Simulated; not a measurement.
**BaCaLaSbO₆: 139La NMR of the central transition**

Cell: a Materials Project structure (computed, not necessarily an observed phase), atoms as given.

```
CELL_PARAMETERS angstrom
6.00926 0.00000 0.00000
-0.01672 6.07404 0.00000
-0.10357 -0.06733 8.58417
ATOMIC_POSITIONS crystal
Ba 0.50505 0.53149 0.25078
Ba 0.49495 0.46851 0.74922
Ca 0.99063 0.03990 0.25546
Ca 0.00937 0.96010 0.74454
La 0.00000 0.50000 0.00000
La 0.50000 0.00000 0.50000
Sb 0.50000 0.00000 0.00000
Sb 0.00000 0.50000 0.50000
O 0.23171 0.18555 0.93420
O 0.27223 0.69085 0.52590
O 0.76829 0.81445 0.06580
O 0.72777 0.30915 0.47410
O 0.30967 0.73169 0.95888
O 0.17648 0.22172 0.55639
O 0.69033 0.26831 0.04112
O 0.82352 0.77828 0.44361
O 0.38680 0.99979 0.22608
O 0.06297 0.43669 0.27185
O 0.61320 0.00021 0.77392
O 0.93703 0.56331 0.72815
```

Sites (sets of like atoms) are named by element and the number of their first atom in this list.

The numbers come from a DFT calculation (r2SCAN, plane waves and PAW, scalar-relativistic, 500 eV cutoff, Γ-centred 4×4×3 k-points, Fermi–Dirac smearing 0.02 eV).

139La has I = 7/2 and Q = 206.0 mb (Pyykkö 2018); at 14.1 T its Larmor frequency is ν₀ = 85.5 MHz (from the bare nuclear moment; shielding lowers the observed one by a per cent or two). Only the quadrupole interaction is simulated: positions count from each site's isotropic chemical shift, and shift anisotropy, dipolar and J coupling are left out.

Q: Simulate the second-order pattern (static powder, Gaussian broadening 20 kHz) of site La5 (6 O at 2.36–2.43 Å).

A: The calculation gives C_Q = -49.5 MHz and η = 0.53, so ν_Q = 3.54 MHz and the centre of gravity lies at -939 ppm (-80.3 kHz).

(offset (kHz), height): (-409.9, 0), (-389.4, 3), (-368.9, 27), (-348.4, 38), (-327.9, 40), (-307.4, 41), (-286.9, 43), (-266.4, 45), (-245.9, 47), (-225.4, 50), (-204.9, 54), (-184.4, 58), (-163.9, 63), (-143.3, 73), (-122.8, 92), (-102.3, 91), (-81.8, 76), (-61.3, 70), (-40.8, 67), (-20.3, 67), (0.2, 67), (20.7, 60), (41.2, 60), (61.7, 73), (82.2, 100), (102.7, 65), (123.2, 44), (143.7, 39), (164.2, 36), (184.7, 24), (205.2, 3), (225.7, 0)

The largest force is 0.5 eV/Å, so the atoms aren't at the calculated equilibrium and relaxing them would move these values. Without spin–orbit coupling (the program notes it for La) the gradients can shift by some per cent, and by up to a factor of two, as the program warns.

Time and hardware: the run behind this (20 atoms in its input) took 2.5 min of wall time on 2 threads of Intel Xeon at 2.5 GHz (Skylake/Cascade Lake), with a peak memory of 1.8 GiB. Command: `dft run input.yaml --threads 2 --pin off --max-ram 5120MiB --backend cpu --events-out ev --progress --plain --runs-dir out`. The host was shared, so the time is rough. The program was a development build.
